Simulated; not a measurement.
One crystal and one scan (energy over volume and axial ratio) at two levels, PBE (plane waves to 420 eV, PAW, scalar-relativistic) and PBEsol (plane waves to 420 eV, PAW, scalar-relativistic), each from its own relaxed cell and on its own mesh. The cell shown is that of PBE.

MgS (rock salt)

```
MgS
1.0
    0.00000     2.61486     2.61486
    2.61486     0.00000     2.61486
    2.61486     2.61486     0.00000
Mg S
1 1
Cartesian
  2.61486   2.61486   2.61486
  0.00000   0.00000   0.00000
```

Grid over V/V₀ and (c/a)/(c/a)₀, subscript 0 meaning the relaxed cell; the conventional c axis lies along z; no internal relaxation.

E stands for the smeared free energy. MgS was relaxed with its symmetry unable to fall. The relaxation of MgS began in P3_121 and ended in this group. Percentages come from the unrounded values. Both scans cover V/V₀ from 0.960 to 1.040 and (c/a)/(c/a)₀ from 0.920 to 1.080.

```tsv
quantity	PBE	PBEsol	PBE − PBEsol
Lattice constant a (Å)	5.230	5.182	+0.048 (+0.9 %)
Shear modulus C′ = (C11 − C12)/2 (fit, atoms clamped) (GPa)	49	56	-7 (-13 %)
```

PBE gives the higher value for: lattice constant a. PBE gives the lower value for: shear modulus C′. Neither level is exact: the differences show how much the result hangs on the functional.

(Under strain, the slope of the energy per volume gives the stress and its curvature an elastic modulus.)
